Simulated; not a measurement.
A plane-wave DFT run (scalar-relativistic PAW potentials unless the input names others): input and command.

```yaml
crystal:
  lattice:
    - [2.0205609319, 0.0, -2.8946307395]
    - [-3.0913353786, -5.3881848481, -0.0059088477]
    - [-3.0913353786, 5.3881848481, -0.0059088477]
  atoms:
    - { symbol: Si, position: [0.9077483509, 0.46848111, 0.8471367222] }
    - { symbol: Si, position: [0.8188843951, 0.7354805335, 0.4021472002] }
    - { symbol: Si, position: [0.9077483509, 0.1804700555, 0.1351477767] }
    - { symbol: Si, position: [0.1205797141, 0.200904736, 0.540271908] }
    - { symbol: C, position: [0.1244594749, 0.5410583236, 0.2077249903] }
    - { symbol: Si, position: [0.1205797141, 0.8736052413, 0.8675714027] }
basis:
  ecutwfc: 420
kpoints:
  mp_grid: { grid: [12, 8, 8], kspacing: 0.3 }
hamiltonian:
  xc: pbe
  dispersion: d3bj
scf:
  occupations: { method: gaussian, width: 0.01 }
  max_iter: 60
output:
  forces: true
  eigenvalues: true
  stress: true
```

```bash
dft run input.yaml --threads 1 --pin off --max-ram 2560MiB --backend cpu --events-out ev --progress --plain --runs-dir out
```

Task: Will this input run?

Result: The program refuses it, because of a mesh typed together with a spacing (kpoints.mp_grid.kspacing: not typed → 0.3). Without that key it is accepted.

Abridged log:
```
Error: invalid value for `kpoints.mp_grid.kspacing`: mutually exclusive with `grid` — set one or the other
```